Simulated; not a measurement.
A starting guess for Sn:

```yaml
crystal:
  lattice:
    - [-2.91590, 2.91590, 1.59095]
    - [2.91590, -2.91590, 1.59095]
    - [2.91590, 2.91590, -1.59095]
  atoms:
    - { symbol: Sn, position: [0.75000, 0.25000, 0.50000] }
    - { symbol: Sn, position: [0.00000, 0.00000, 0.00000] }
```

### Question
What pressure does plane-wave PAW r²SCAN find here?

### Answer
1.1 GPa.

### Question
Cell and atoms are relaxed under the start's symmetry. What changes?

### Answer
The volume grows by 1.9 % and the energy changes by -2 meV/atom; space group I4_1/amd. Structure at the end of this first relaxation, on a coarse k-mesh:
```yaml
crystal:
  lattice:
    - [-2.93743, 2.93743, 1.59792]
    - [2.93743, -2.93743, 1.59792]
    - [2.93743, 2.93743, -1.59792]
  atoms:
    - { symbol: Sn, position: [0.75000, 0.25000, 0.50000] }
    - { symbol: Sn, position: [0.00000, 0.00000, 0.00000] }
```

Symmetry was held in the r²SCAN relaxation. Scalar-relativistic: spin–orbit coupling is off unless named, which matters more the heavier the elements.

Potentials: the later of the program's two PAW sets.
